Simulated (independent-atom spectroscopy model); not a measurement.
Model calculation of the refractive index n = 1 − δ + i β from Henke atomic scattering factors, independent atoms; the tables cover 30 eV to 30 keV.

The intended calculation: Mn₃Si, density 6.839 g/cm³, photon energy 9251.7 eV.

**Question.** This was typed. What does the program do?

```yaml
formula: Mn3Si
density: 6.839   # g/cm3
photon_energy: 9.2517   # eV
```

**Answer.** It refuses the input: photon energy outside the tables. The energy was typed in keV where eV is read. The sound input gives δ = 1.534e-05 and β = 1.208e-06.
